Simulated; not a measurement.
CrClO:
```yaml
crystal:
  lattice:
    - [3.18320, 0.00000, 0.00000]
    - [0.00000, 3.85109, 0.00000]
    - [0.00000, 0.00000, 7.75714]
  atoms:
    - { symbol: Cr, position: [0.00000, 0.00000, 0.10828] }
    - { symbol: Cr, position: [0.50000, 0.50000, 0.89172] }
    - { symbol: Cl, position: [0.00000, 0.50000, 0.67395] }
    - { symbol: Cl, position: [0.50000, 0.00000, 0.32605] }
    - { symbol: O, position: [0.50000, 0.00000, 0.94663] }
    - { symbol: O, position: [0.00000, 0.50000, 0.05337] }
```

Relaxed with r²SCAN+D4. The run started spin-polarised and ended ferromagnetic.

Problem. Tabulate the valence density and the electron localisation function along the shortest Cr–Cl contact (2.32 Å), r²SCAN+D4 (plane waves, PAW).

Solution. 

```
distance from Cr (Å)  density (e/Å³)   ELF
--------------------  --------------  ----
0.23                           17.18  0.92
0.35                           12.08  0.86
0.46                            7.34  0.75
0.58                            3.83  0.54
0.70                            1.74  0.29
0.81                            0.79  0.13
0.93                            0.50  0.09
1.04                            0.46  0.19
1.16                            0.52  0.50
1.28                            0.66  0.76
1.39                            0.88  0.85
1.51                            1.19  0.87
1.62                            1.55  0.85
1.74                            1.82  0.81
1.86                            1.78  0.72
1.97                            1.33  0.55
2.09                            0.61  0.35
```

The density is the valence pseudo-density with augmentation charge, so density and ELF within about 1 Å of a nucleus are not all-electron values.

Space group Pmmn. The workflow started from a Materials Project entry (that database holds measured and hypothetical structures alike); the Crystallography Open Database copy checked does not list it. Its standing as an ambient phase is unchecked. The cell was relaxed with r²SCAN+D4 under the symmetry of its start; whether a distortion lowers the energy is not shown. Magnetic state: ferromagnetic, chosen from 4 collinear starts compared on coarse meshes (ties went to the first, and starts can fall back to one state), not a proven ground state. Other orbital occupations within this spin state were not tried. No Hubbard U is applied.

Potentials: the later of the program's two PAW sets.
